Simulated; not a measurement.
GdAl3:
```xyz
8
Lattice="6.3562 0.0000 0.0000 -3.1781 5.5047 0.0000 0.0000 0.0000 4.5476" Properties=species:S:1:pos:R:3 pbc="T T T"
Gd     3.1781     1.8349     0.0000
Gd     0.0000     3.6698     2.2738
Al     4.9812     0.7939     2.2738
Al    -1.8031     4.7108     0.0000
Al     1.8031     4.7108     0.0000
Al     1.3751     0.7939     2.2738
Al     3.1781     3.9169     2.2738
Al     0.0000     1.5878     0.0000
```
The run is spin-polarised.

This is the r²SCAN-relaxed structure.

Task: All from DFT-r²SCAN with PAW potentials, unless another level is named. Predict the magnetic order.

Result: antiferromagnetic.

Space group P6_3/mmc. The first step of the workflow began from a Materials Project structure, measured or hypothetical; the Crystallography Open Database copy checked does not list it. Its standing as an ambient phase is unchecked. The cell was relaxed with r²SCAN under the symmetry of its start, as lowered by the spin order; its stability against distortions is not shown here. Spin order of the final state: antiferromagnetic, chosen from 5 collinear starts compared on coarse meshes (ties went to the first, and starts can fall back to one state), not a proven ground state. The 4f shell is in the valence, and the state reached may lie above the lowest one. Other orbital occupations within this spin state were not tried. No Hubbard U is applied. Scalar-relativistic: spin–orbit coupling is off unless named, which matters more the heavier the elements.

Potentials: the later of the program's two PAW sets.
